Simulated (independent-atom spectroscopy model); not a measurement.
Angle-resolved photoemission from 5 nm IrO₂ on InP

Calculated: angle-resolved photoelectron peak ratio of a uniform film on a substrate, with effective attenuation lengths from TPP-2M inelastic mean free paths (nominal band gaps) corrected for elastic scattering by the single-scattering albedo, Dirac-Hartree-Slater cross sections, magic-angle geometry in the dipole approximation. Angles are from the surface normal. Film IrO₂ (11.44 g/cm³) on InP (4.81 g/cm³), photon energy 1253.6 eV, peaks Ir 4d5/2 (film) and In 3d5/2 (substrate).

Attenuation lengths: 1.12 nm for the film peak in the film, 0.986 nm for the substrate peak in the film and 1.61 nm in the substrate.

The ratio is R = R∞·[1 − exp(−d/(L_f cos θ))]/exp(−d/(L_s cos θ)), with L_f and L_s the first two lengths and R∞ = 0.7378 the ratio of the bulk signals, which holds the third.

```csv
emission angle (°),film/substrate ratio
0,116
10,126
20,161
30,256
```
